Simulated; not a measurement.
The relaxed structure here is a generated cell of Rh: the first start was made by placing the elements on the sites of a structure type, and the end was not matched to a known phase here, so it may be hypothetical. Known forms of Rh include space group No. 225.

One stationary structure of Rh. Space group Ibam (No. 72). Computed with PBEsol (plane waves to 420 eV, PAW, scalar-relativistic).

```cif
data_Rh6
_chemical_formula_sum 'Rh6'
_space_group_name_H-M_alt 'P 1'
_space_group_IT_number 1
_cell_length_a 4.91727
_cell_length_b 4.91727
_cell_length_c 4.91727
_cell_angle_alpha 122.772
_cell_angle_beta 90.134
_cell_angle_gamma 117.153
loop_
_space_group_symop_operation_xyz
  'x, y, z'
loop_
_atom_site_label
_atom_site_type_symbol
_atom_site_fract_x
_atom_site_fract_y
_atom_site_fract_z
_atom_site_occupancy
Rh1 Rh 0.75000 0.75000 0.00000 1
Rh2 Rh 0.25000 0.25000 0.00000 1
Rh3 Rh 0.17266 0.58331 0.75597 1
Rh4 Rh 0.67266 0.91669 0.58935 1
Rh5 Rh 0.32734 0.08331 0.41065 1
Rh6 Rh 0.82734 0.41669 0.24403 1
```

| Item | Value |
|---|---|
| Volume per atom | 13.98 Å³ |
| Band gap | no gap (metallic) |
| Density of states at the Fermi level | about 1.2 states/eV/atom (0.05 eV Fermi–Dirac broadening, 13×13×13 k-mesh) |
| Shortest distances | Rh–Rh 2.52 Å |
| k-mesh | 13×13×13 |

Band energies at high-symmetry points (eV from the Fermi level; labels of this space group; no spin-orbit coupling), from −5 eV up to 3.5 eV:

```
point                                                                                                                                                           energies
-----  -----------------------------------------------------------------------------------------------------------------------------------------------------------------
Γ           -4.62 -4.34 -4.05 -3.87 -3.65 -3.40 -3.27 -3.25 -3.25 -3.02 -2.96 -2.79 -2.13 -2.13 -2.10 -1.83 -1.72 -1.71 -1.31 -1.10 -1.00 -0.04 0.20 0.57 0.64 0.86 3.37
X             -4.88 -4.61 -3.95 -3.64 -3.43 -3.15 -3.07 -3.04 -2.54 -2.28 -1.78 -1.75 -1.73 -1.57 -1.56 -1.48 -1.15 -0.41 -0.34 -0.13 0.41 0.50 0.65 0.74 0.93 2.17 3.05
F0           -3.98 -3.96 -3.89 -3.86 -3.64 -3.51 -3.24 -2.57 -2.52 -2.26 -2.15 -1.83 -1.76 -1.56 -1.38 -1.05 -1.00 -0.65 -0.26 -0.09 -0.09 0.28 0.61 0.76 0.83 1.06 3.18
Σ0           -3.98 -3.96 -3.89 -3.86 -3.64 -3.51 -3.24 -2.57 -2.52 -2.26 -2.15 -1.83 -1.76 -1.56 -1.38 -1.05 -1.00 -0.65 -0.26 -0.09 -0.09 0.28 0.61 0.76 0.83 1.06 3.18
Λ0       -4.94 -4.93 -4.41 -4.02 -3.90 -3.72 -3.46 -3.42 -3.14 -2.27 -2.24 -2.10 -2.03 -1.99 -1.70 -1.40 -1.15 -0.90 -0.62 -0.16 0.00 0.29 0.48 0.61 0.84 1.14 1.18 2.60
G0       -4.94 -4.93 -4.41 -4.02 -3.90 -3.72 -3.46 -3.42 -3.14 -2.27 -2.24 -2.10 -2.03 -1.99 -1.70 -1.40 -1.15 -0.90 -0.62 -0.16 0.00 0.29 0.48 0.61 0.84 1.14 1.18 2.60
R      -4.65 -4.65 -4.49 -4.49 -3.71 -3.71 -3.35 -3.35 -3.03 -3.03 -2.16 -2.16 -2.05 -2.05 -1.57 -1.57 -1.27 -1.27 -0.70 -0.70 -0.14 -0.14 0.62 0.62 0.81 0.81 2.81 2.81
W      -4.91 -4.91 -4.17 -4.17 -3.78 -3.78 -3.30 -3.30 -2.96 -2.96 -2.11 -2.11 -2.04 -2.04 -1.72 -1.72 -1.17 -1.17 -0.46 -0.46 -0.11 -0.11 0.51 0.51 1.02 1.02 1.15 1.15
```

The run was made without spin polarisation, so it does not test for magnetism.

The run could not lose the symmetry of its start: the end is stationary, and may be a saddle point rather than a minimum.

It was reached from a disturbed copy of a P6/mmm (No. 191) cell, against which it lies -0.05 eV/atom.
